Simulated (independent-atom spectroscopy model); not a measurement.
# X-ray reflectivity of TaN / IrO₂ / Au / SiO₂

Simulated: specular X-ray reflectivity by Parratt recursion with Névot-Croce roughness and Henke factors; no beam divergence or background; θ is the grazing angle of incidence, not 2θ. Photon energy 10000 eV; layers from the top.

| layer | density (g/cm³) | thickness (nm) | roughness of its top (nm) |
| --- | --- | --- | --- |
| TaN | 13.11 | 2.17 | 0.64 |
| IrO₂ | 11.21 | 4.8 | 0.72 |
| Au | 18.46 | 2.47 | 0.44 |
| SiO₂ | 2.2 | substrate | 0.17 |

| θ (°) | log₁₀ R |
| --- | --- |
| 0.1 | -0.03 |
| 0.15 | -0.05 |
| 0.2 | -0.08 |
| 0.25 | -0.12 |
| 0.3 | -0.18 |
| 0.35 | -0.30 |
| 0.4 | -0.58 |
| 0.45 | -1.23 |
| 0.5 | -2.07 |
| 0.55 | -1.47 |
| 0.6 | -1.30 |
| 0.65 | -1.36 |
| 0.7 | -1.57 |
| 0.75 | -1.94 |
| 0.8 | -2.44 |
| 0.85 | -2.63 |
| 0.9 | -2.41 |
| 0.95 | -2.29 |
| 1 | -2.31 |
| 1.05 | -2.47 |
| 1.1 | -2.76 |
| 1.15 | -3.19 |
| 1.2 | -3.64 |
| 1.25 | -3.58 |
| 1.3 | -3.39 |
| 1.35 | -3.35 |
| 1.4 | -3.46 |
| 1.45 | -3.70 |
| 1.5 | -4.04 |
| 1.55 | -4.20 |
| 1.6 | -4.04 |
| 1.65 | -3.89 |
| 1.7 | -3.84 |
| 1.75 | -3.87 |
| 1.8 | -3.96 |
| 1.85 | -4.06 |
| 1.9 | -4.11 |
| 1.95 | -4.10 |
| 2 | -4.08 |
| 2.05 | -4.09 |
| 2.1 | -4.12 |
| 2.15 | -4.19 |
| 2.2 | -4.28 |
| 2.25 | -4.35 |
| 2.3 | -4.41 |
| 2.35 | -4.46 |
| 2.4 | -4.50 |
| 2.45 | -4.55 |
| 2.5 | -4.62 |
| 2.55 | -4.69 |

The reflectivity stays below one half from 0.35° on. Away from its ends the grid shows 5 minima deeper than 0.02 in log₁₀ R, and log₁₀ R is -4.7 at 2.55°.
